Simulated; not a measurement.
Values for one crystal, relaxed and computed with plane-wave PAW PBEsol; other levels are named.

| Quantity | Value |
|---|---|
| Volume per atom | 8.93 Å³ |
| Electronic character | metallic (no gap) |
| Formation energy from the elements (no fitted shifts) | 0.34 eV/atom |
| Density of states at the Fermi level | 1.2 states/eV per atom (mean over ±0.08 eV) |

Question: Which compound is it?
(A) GaN, P-6m2 (Ga on 1a, N on 1f)
(B) SiGe, R-3m (Ge on 3a, Si on 3b)
(C) NbN, P6_3/mmc (Nb on 4f, N on 2a, N on 2d)
(D) CoNiN2, R-3m (Co on 3b, Ni on 3a, N on 6c)

Answer: D, CoNiN2, R-3m (Co on 3b, Ni on 3a, N on 6c)

The start of the workflow was typed in or built on a structure type; neither database checked (COD, Materials Project) lists it. Whether it is the stable phase at ambient conditions was not checked. Symmetry was held in the PBEsol relaxation; its stability against distortions is not shown here. The workflow began spin-polarised and lost its moments. Its formation energy is positive at this level, so the cell may be metastable or incomplete. The program gave a warning on the electronic state, which may not be the lowest. The references are the lowest solids computed at this level, not always the standard phases (solids in place of the gases).

Potentials: the later of the program's two PAW sets.
